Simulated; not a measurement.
**How far is this ScW₃ from the hull?**

The calculation used DFT PBE, scalar-relativistic, plane waves, PAW. All cells share a 420 eV cutoff and Γ-centred k meshes spaced at most about 0.3 Å⁻¹ (about 0.25 or finer for metals, 2π included). No spin polarisation.

Energies over the elements count from the elements' standard structures at the same level, with no fitted energy shifts.

All energies are static (0 K, no zero-point motion). Spin–orbit coupling, which can matter for W, is left out.

The competitors are the elements and 1 reference phase of this chemical system (from databases or known types: Sc2W), relaxed at the same level; other known phases may be missing.

The candidate was reached from: ZnCo3 type (Fm-3m).

Space group Fm-3m (No. 225). a = 6.456 Å, b = 6.456 Å, c = 6.456 Å, α = 90.00°, β = 90.00°, γ = 90.00°
| atom | site | symmetry | x | y | z |
| --- | --- | --- | --- | --- | --- |
| Sc | 4a | m-3m | 0.0000 | 0.0000 | 0.0000 |
| W | 8c | -43m | 0.2500 | 0.7500 | 0.7500 |
| W | 4b | m-3m | 0.5000 | 0.0000 | 0.0000 |

Question: Into what would it decompose?

Answer: Its formation energy is 0.221 eV/atom. The lowest competing mixture at this composition is this:

| phase | space group | source | share of atoms | ΔE_f (eV/atom) |
| --- | --- | --- | --- | --- |
| Sc | - | element | 0.2500 | 0.000 |
| W | - | element | 0.7500 | 0.000 |

The mixture lies at 0.000 eV/atom, and the candidate lies 0.22 eV/atom above it. The candidate matches no cell in the subsets of the Crystallography Open Database and the Materials Project at hand. A phase this far over the hull is unlikely to be made. It has the BiF3 (D0_3) type.
